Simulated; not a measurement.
SrCeN$_{2}$ in space group R-3m (No. 166; N on 6c, Ce on 3b, Sr on 3a), the unnamed program at the PBEsol level (PAW). The conduction-band minimum lies at F, with 3 equivalent valleys. Second derivatives d²E/dk² of the lowest band at one valley (eV·Å²), along Cartesian directions:

| direction | d²E/dk² |
|---|---|
| [100] | 8.941 |
| [010] | 11.68 |
| [001] | 11.51 |
| [110] | 7.936 |
| [101] | 4.590 |
| [011] | 8.344 |

Problem. Find the principal effective masses, the density-of-states mass and the conductivity mass.

Solution. Off-diagonal terms follow from H_xy = H[110] − (H_xx + H_yy)/2, and m*/mₑ = 7.620 eV·Å² over each eigenvalue: 0.47, 0.58, 2.8. One valley's DOS mass (m₁m₂m₃)^(1/3) = 0.91, conductivity mass 3/(Σ 1/mᵢ) = 0.71 mₑ.

Problem. What effective density of states Nc follows at 300 K for parabolic valleys?

Solution. Nc = 2.509e19 × 3 × (0.91)^(3/2) ≈ 6.5e19 cm⁻³.

The workflow started from an entry of the Crystallography Open Database (COD). Whether it is the stable phase at ambient conditions was not checked. The PBEsol relaxation kept the symmetry of its start; whether a distortion lowers the energy is not shown. The workflow began spin-polarised and lost its moments. The 4f shell is in the valence. No Hubbard U is applied. Spin–orbit coupling is left out wherever it is not named.

Potentials: the later of the program's two PAW sets.

Edges and masses are those of Kohn–Sham bands, whose gap is no quasiparticle gap.
